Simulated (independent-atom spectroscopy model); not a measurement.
## LaZn₂: ion backscattering

Material: LaZn₂, density 6.49 g/cm³ (from a cell in the Crystallography Open Database). Calculated for a thin film: kinematic factor at the mean atomic weight, Rutherford cross section in the laboratory frame with L'Ecuyer screening, area = atoms × cross section. Energy loss, isotope splitting and nuclear resonances are left out, resolution is ideal, and atoms about as light as the ion give no peak.

Conditions: 1.5 MeV ⁴He ions, scattering angle 160°.

```
energy (keV)  assignment  relative intensity  kinematic factor  cross section (b/sr)
        1183          Zn                55.6            0.7884                  2.17
        1341          La               100.0            0.8942                  7.83
```

Question: How do the shares of the listed intensity compare with the atomic fractions?

Answer: La: 64.3 % of the intensity, 33.3 % of the atoms; Zn: 35.7 % of the intensity, 66.7 % of the atoms. The Rutherford cross section grows roughly as Z².
